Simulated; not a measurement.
The slice is one period of a {100} plane through atoms; its size isn't given.

Method: r2SCAN (plane waves to 500 eV, PAW, scalar-relativistic). These are valence fields of a PAW run, semicore shells included where kept as valence: close to a nucleus they are smooth pseudo fields.

```
|====+===-:..         ..:-===+===|
|=======--:..         ..:--======|
|=======-::..         ..::-======|
|++====--::...   .   ...::--====+|
|======-::...............::-=====|
|====---::...............::---===|
|==---:::....:::::::::....:::---=|
|---::::...:::::---:::::...::::--|
|:::::....:::---------:::....::::|
|........:::----===----:::.......|
|........::---==+++==---::.......|
|    ...::---=++***++=---::...   |
|     ..::--=+*#####*+=--::..    |
|     ..::--=+#%%%%%#+=--::..    |
|     ..:--=+*#%@@@%#*+=--:..    |
|    ...:--=+*#%@@@%#*+=--:...   |
|     ..:--=+*#%@@@%#*+=--:..    |
|     ..::--=+#%%%%%#+=--::..    |
|     ..::--=+*#####*+=--::..    |
|    ...::---=++***++=---::...   |
|........::---==+++==---::.......|
|........:::----===----:::.......|
|:::::....:::---------:::....::::|
|---::::...:::::---:::::...::::--|
|==---:::....:::::::::....:::---=|
|====---::...............::---===|
|======-::...............::-=====|
|++====--::...   .   ...::--====+|
|=======-::..         ..::-======|
|=======--:..         ..:--======|
|====+===-:..         ..:-===+===|
|====+===-:..         ..:-===+===|
```
Scale: ten equal steps from -1.22 (start of ' ') to 1.66 (end of '@'), in the order ' .:-=+*#%@'. Values: log₁₀ of the valence density in e/Å³. The map has 32 points along u (one character each, u = 0 at the left) and 32 along v (v = 0 in the bottom row). The scale is logarithmic, as a density can span decades between atoms and voids.

```
|xxxx7999852000000000002589997xxx|
|xxxx8999741000001000001479998xxx|
|xxx799986310001222100013689997xx|
|77899997410002344432000147999987|
|99999975210123566653210125799999|
|99999753101246777776421013579999|
|99987531012467888887642101357899|
|88764210124688899988864210124678|
|55431101257889999999887521011345|
|22110012478899999999988742100112|
|00000124688999988899998864210000|
|00000246889998777778999886420000|
|00002367899987xxxxx7899987632000|
|0001357889997xxxxxxx799988753100|
|0002467899987xxxxxxx789998764200|
|0012467899987xxxxxxx789998764210|
|0002467899987xxxxxxx789998764200|
|0001357889997xxxxxxx799988753100|
|00002367899987xxxxx7899987632000|
|00000246889998777778999886420000|
|00000124688999988899998864210000|
|22110012478899999999988742100112|
|55431101257889999999887521011345|
|88764210124688899988864210124678|
|99987531012467888887642101357899|
|99999753101246777776421013579999|
|99999975210123566653210125799999|
|77899997410002344432000147999987|
|xxx799986310001222100013689997xx|
|xxxx8999741000001000001479998xxx|
|xxxx7999852000000000002589997xxx|
|xxxx7999852000000000002589997xxx|
```
Scale: ten equal steps from 0.06 (start of '0') to 0.85 (end of '9'), in the order '0123456789'. Values: electron localisation function (ELF). The map has 32 points along u (one character each, u = 0 at the left) and 32 along v (v = 0 in the bottom row). Points within 0.5 Å of a nucleus are blanked (x), as the pseudised field means little there.

Which relaxed crystal do these maps come from?
(A) TiC (rock salt)
(B) HfN (rock salt)
(C) LaSe (rock salt)
(D) PbTe (rock salt)

C, LaSe (rock salt). Atoms on the slice: La at (0.00, 0.00); Se at (0.50, 0.50)

All were relaxed with their symmetry unable to fall. HfN is run without spin polarisation. LaSe is run without spin polarisation. Spin-orbit coupling is left out. TiC is run without spin polarisation.
